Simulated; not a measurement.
# Computed properties of AlGa3N4

AlGa3N4:
```
CELL_PARAMETERS angstrom
      3.16467     0.00000     0.00000
     -1.58233     2.74068     0.00000
      0.00000     0.00000    10.28331
ATOMIC_POSITIONS crystal
  Ga 0.66667 0.33333 0.00288
  N  0.66667 0.33333 0.19292
  Ga 0.00000 0.00000 0.25549
  N  0.00000 0.00000 0.44560
  Ga 0.66667 0.33333 0.50855
  N  0.66667 0.33333 0.69911
  Al 0.00000 0.00000 0.75487
  N  0.00000 0.00000 0.93926
```

Space group P3m1 (No. 156); conventional cell a = 3.1647 Å, b = 3.1647 Å, c = 10.2833 Å, α = 90.00°, β = 90.00°, γ = 120.00°.

Method: PBEsol (plane waves, PAW). The cell and atoms are relaxed at this level. Other levels are named where they apply.

**Cell and energy**

```yaml
volume_per_atom: 11.15 Å³
density: 5.44 g/cm³
Formation energy from the elements (no fitted shifts): -0.79 eV/atom
```

**Electronic structure**

```yaml
band_gap: 2.29 eV (direct)
valence_band_maximum: at Γ
conduction_band_minimum: at Γ
electron_effective_mass: 0.20 mₑ (isotropic)
Electron effective mass with spin–orbit coupling: 0.20 mₑ (isotropic)
Hole effective mass, band 1 of 2 at the edge: 3.7 along z (mₑ)
Hole effective mass, band 2 of 2 at the edge: 0.20 along x, 3.7 along z (mₑ)
HSE06 gap on the PBEsol cell: 3.63 eV
Gap with spin–orbit coupling: 2.28 eV
```

**Mechanics**

```yaml
Bulk modulus (Birch–Murnaghan fit): 192 GPa
Pressure derivative B′: 4.3
Elastic constants (relaxed ions, GPa): C11 = 352, C12 = 130, C13 = 95.2, C14 = -1.0, C33 = 381, C44 = 94.2
mechanical_stability: stable (all eigenvalues of C positive)
hill_bulk_and_shear_moduli: 192 and 110 GPa
Young's modulus: 276 GPa
Poisson's ratio: 0.26
debye_temperature_from_the_elastic_constants: 665 K
Piezoelectric stress constants (proper, relaxed ions, C/m²): e15 = e24 = -0.31, e31 = e32 = -0.48, e33 = 0.93
```

**Dielectric response**

```yaml
Electronic dielectric constant ε∞ (DFPT): 5.45 (xx = yy), 5.62 (zz)
Static dielectric constant ε0 (ions relaxed, cell fixed): 9.58 (xx = yy), 10.7 (zz)
Born charges (a third of the trace): Ga +2.58 to +2.68, N -2.71 to -2.60, Al +2.67 e
```

**Phonons**

```yaml
Highest zone-centre frequency (without LO–TO term): 756 cm⁻¹
zone_centre_stability: no imaginary mode at Γ
dynamical_stability_on_the_path: stable (no imaginary branch)
zero_point_energy: 81.1 meV/atom
Vibrational entropy at 300 K: 15.1 J/(K·mol of atoms)
```

The start of the workflow was typed in or built on a structure type; neither database checked (COD, Materials Project) lists it. Its standing as an ambient phase is unchecked. The PBEsol relaxation kept the symmetry of its start. Signs of piezoelectric constants follow the polarity of the cell as given. The references are the lowest solids computed at this level, not always the standard phases (solids in place of the gases). Spin–orbit coupling is left out wherever it is not named.

Potentials: the earlier of the program's two PAW sets. The files were generated under PBE; for other functionals the program regenerates the frozen cores, and for LDA and PBEsol the local potential too.
